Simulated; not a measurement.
Input file for the program:

Input:
```yaml
crystal:
  lattice:
    - [0.0, 2.7218479603, 2.7218479603]
    - [2.7218479603, 0.0, 2.7218479603]
    - [2.7218479603, 2.7218479603, 0.0]
  atoms:
    - { symbol: Zn, position: [0.0, 0.0, 0.0] }
    - { symbol: S, position: [0.25, 0.25, 0.25] }
kpoints:
  mp_grid: { grid: [9, 9, 9] }
basis: { xc_grid: 2 }
hamiltonian:
  xc: pbe
  pseudopotentials: { paw: { folder: ./paw }, kind: paw }
scf:
  occupations: { method: gaussian, width: 0.01 }
relax:
  f_tol: 0.01
  max_steps: 60
  cell: { stress_tol: 0.008 }
output: { eigenvalues: true }
```

Output (shortened):

```
Pseudopotential: Zn, paw, valence charge 12
Pseudopotential: S, paw, valence charge 6
Functional definition: PBE
Crystal: 2 atoms, lattice volume = 40.329 Å³
Basis set: ecut = 420 eV, 749 PW (Γ), exchange–correlation on 54×54×54 points (8 copies of the dense FFT grid, shifted against one another)
Bands: 13, of which v1, the nominal top of the filled ones, is band 9 counted from 1 (8 counted from 0)
Symmetry: 24 space group operations
Space group: F-43m (ITA 216), of the structure as read, at distance tolerance 3.4e-5 Å
k-points: 35 of 729 (time reversal used)
SCF iter   1: F=—  HF=-4222.829377 eV  |F-HF|=—  |Δ(HF+E_count)|=         —  Δρ=4.13e-2  dr2=4.12e-1  ethr=3.10e-3  ⟨swp⟩=6.5  Hψ=3328  notcnv=0
preconditioner: auto → none
SCF iter   2: F=—  HF=-4222.747570 eV  |F-HF|=—  |Δ(HF+E_count)|=   8.18e-2  Δρ=1.42e-2  dr2=4.57e-2  ethr=2.29e-3  ⟨swp⟩=2.0  Hψ=1155  notcnv=0
SCF iter   3: F=—  HF=-4222.739433 eV  |F-HF|=—  |Δ(HF+E_count)|=   8.14e-3  Δρ=1.03e-2  dr2=2.12e-2  ethr=2.54e-4  ⟨swp⟩=2.0  Hψ=875  notcnv=0
SCF iter   4: F=—  HF=-4222.736079 eV  |F-HF|=—  |Δ(HF+E_count)|=   3.35e-3  Δρ=2.38e-3  dr2=1.68e-3  ethr=1.18e-4  ⟨swp⟩=2.0  Hψ=1156  notcnv=0
SCF iter   5: F=—  HF=-4222.736020 eV  |F-HF|=—  |Δ(HF+E_count)|=   5.89e-5  Δρ=6.24e-4  dr2=8.88e-5  ethr=9.35e-6  ⟨swp⟩=2.3  Hψ=838  notcnv=0
SCF iter   6: F=—  HF=-4222.736058 eV  |F-HF|=—  |Δ(HF+E_count)|=   3.82e-5  Δρ=8.79e-5  dr2=1.43e-6  ethr=4.94e-7  ⟨swp⟩=2.7  Hψ=835  notcnv=0
SCF iter   7: F=-4222.736059 eV  HF=-4222.736059 eV  |F-HF|=2.17e-8  |Δ(HF+E_count)|=   3.47e-7  Δρ=9.49e-6  dr2=2.69e-8  ethr=5.56e-10  ⟨swp⟩=4.7  Hψ=2663  notcnv=0
SCF 1 converged in 7 iterations: F = -4222.736059 eV  dr2 = 2.69e-8
relax step   1: F+E_penalty+E_count = -4222.73605876 eV  Δ(F+E_penalty+E_count) = +0.000e0 eV  max|allowed force component| = 1.850e-16 eV/Å  Δτ_max = 0.0000 Å  P = -0.001 GPa  Ω = 40.329 Å³  (7 SCF iters, dr2 threshold 1.00e-7 eV, accepted)
Crystal: 2 atoms, lattice volume = 40.329 Å³
iter 1 solved again at ethr=2.32e-7 eV; its pass at ethr=3.10e-3 eV (dr2=4.18e-5 eV) is discarded
SCF iter   1: F=—  HF=-4222.736059 eV  |F-HF|=—  |Δ(HF+E_count)|=         —  Δρ=1.12e-5  dr2=3.69e-8  ethr=2.32e-7  ⟨swp⟩=3.1  Hψ=4770  notcnv=0
preconditioner: auto → none
SCF iter   2: F=—  HF=-4222.736059 eV  |F-HF|=—  |Δ(HF+E_count)|=   2.68e-7  Δρ=4.65e-6  dr2=4.30e-9  ethr=2.05e-10  ⟨swp⟩=3.1  Hψ=958  notcnv=0
SCF iter   3: F=—  HF=-4222.736059 eV  |F-HF|=—  |Δ(HF+E_count)|=   2.05e-9  Δρ=1.46e-6  dr2=4.85e-10  ethr=2.39e-11  ⟨swp⟩=2.0  Hψ=741  notcnv=0
SCF iter   4: F=—  HF=-4222.736059 eV  |F-HF|=—  |Δ(HF+E_count)|=  5.00e-11  Δρ=6.14e-7  dr2=7.32e-11  ethr=2.70e-12  ⟨swp⟩=2.8  Hψ=825  notcnv=0
SCF iter   5: F=—  HF=-4222.736059 eV  |F-HF|=—  |Δ(HF+E_count)|=  7.37e-11  Δρ=1.34e-7  dr2=5.57e-12  ethr=4.07e-13 (applied; sched 1.00e-12)  ⟨swp⟩=2.3  Hψ=738  notcnv=0
SCF iter   6: F=-4222.736059 eV  HF=-4222.736059 eV  |F-HF|=0.00e0  |Δ(HF+E_count)|=  3.64e-12  Δρ=1.13e-8  dr2=4.17e-14  ethr=1.00e-12  ⟨swp⟩=3.9  Hψ=2183  notcnv=0
SCF 2 converged in 6 iterations: F = -4222.736059 eV  dr2 = 4.17e-14
relax step   2: F+E_penalty+E_count = -4222.73605877 eV  Δ(F+E_penalty+E_count) = -1.323e-8 eV  max|allowed force component| = 1.943e-16 eV/Å  Δτ_max = 0.0000 Å  P = -0.001 GPa  Ω = 40.329 Å³  stress off target by 1.24e-3 GPa  SCF on the basis re-selected at …
basis re-selected at this cell: Δ(F+E_penalty+E_count) = -1.323e-8 eV, ΔP =  0.000 GPa vs the last step
the relaxation is at rest under the 24 symmetry operations that the run kept from its start: a minimum is not shown …
SCF converged after 6 iterations
Free energy (F): -4222.736059 eV
Harris-Foulkes:  -4222.736059 eV  (|F-HF|=0.00e0)
Internal energy: -4222.736059 eV  (E = F + TS)
E sigma→0 (E₀):  -4222.736059 eV
Fermi energy:    6.494840 eV
--- Per-component energies (eV) ---
  E_band       = 1.015952
  E_kinetic    = 252.596450
  E_local      = -2281.668741  (includes V_loc(G=0)·N_el)
  E_nonlocal   = 854.874456
  E_hartree    = 869.343826
  E_xc         = -167.099027
  E_vxc        = -133.387390  (∫ρ·V_xc dr)
  E_paw        = -2506.543213  (= ΣΔE_a)
  E_vpaw       = -430.086201  (= ΣTr[D̂ρ^β])
  E_aug_tail   = -0.000270  (compensation charges beyond the density's cutoff)
  E_ewald      = -1244.239539
  E_smearing   =  0.000000  (= −TS)
  E_closure    = 0.000000  (closes the sum)
  Σ components = -4222.736059   (vs F -4222.736059, Δ=0.00e0)
  [band-id]    e_kinetic+e_local+e_nonlocal+2·e_hartree+e_vxc+e_vpaw+e_augmentation_tail = 1.015955   (vs E_band 1.015952, Δ=3.21e-6)
--- Forces (eV/Å), atoms counted from 1 ---
  atom   1  Zn     0.00000000     0.00000000     0.00000000
  atom   2  S      0.00000000     0.00000000     0.00000000
  max |Σ_I F_I| component: 5.55e-17 eV/Å
--- Stress (GPa, compression-positive) ---
       -0.001237       0.000000       0.000000
        0.000000      -0.001237       0.000000
        0.000000       0.000000      -0.001237
  P = ⅓ Tr σ = -0.0012 GPa (-0.012 kbar)
--- Band table (eV; the first three rows and the last of 35) ---
  k-point 0: bands = ["-7.5098", "-0.7644", "-0.7644", "-0.7644", "-0.2910", "-0.2910", "5.4893", "5.4893", "5.4893", "7.5003", "11.8733", "11.8733", "11.8733"]
  k-point 1: bands = ["-7.4199", "-0.7628", "-0.7485", "-0.7485", "-0.2924", "-0.2924", "4.5681", "5.3754", "5.3754", "8.2083", "11.7683", "12.0724", "12.0724"]
  k-point 2: bands = ["-7.1775", "-0.7310", "-0.7107", "-0.7107", "-0.2913", "-0.2913", "3.0775", "5.1104", "5.1104", "8.8450", "12.1211", "12.4267", "12.4267"]
  k-point 34: bands = ["-6.3333", "-0.6342", "-0.5156", "-0.3597", "-0.3022", "0.0426", "1.0348", "2.6932", "3.2014", "11.0549", "11.3073", "12.9543", "14.4527"]
--- Relaxed structure (1 steps of the walk, 1 accepted, 1 SCFs on fresh bases) ---
  F+E_penalty+E_count = -4222.73605877 eV   max|allowed force component| = 1.943e-16 eV/Å   (the final SCF, on the basis selected at the relaxed cell)
  cell:  # Å, volume = 40.3294 Å³
    - [0.0, 2.7218479603, 2.7218479603]
    - [2.7218479603, 0.0, 2.7218479603]
    - [2.7218479603, 2.7218479603, 0.0]
  atoms:
    - { symbol: Zn, position: [0.0, 0.0, 0.0] }
    - { symbol: S, position: [0.25, 0.25, 0.25] }
```

Cost: around 5 core-seconds (rough) on shared cores.

Symmetry was held in the PBE relaxation.

Potentials: the earlier of the program's two PAW sets.

The program is a plane-wave DFT code.
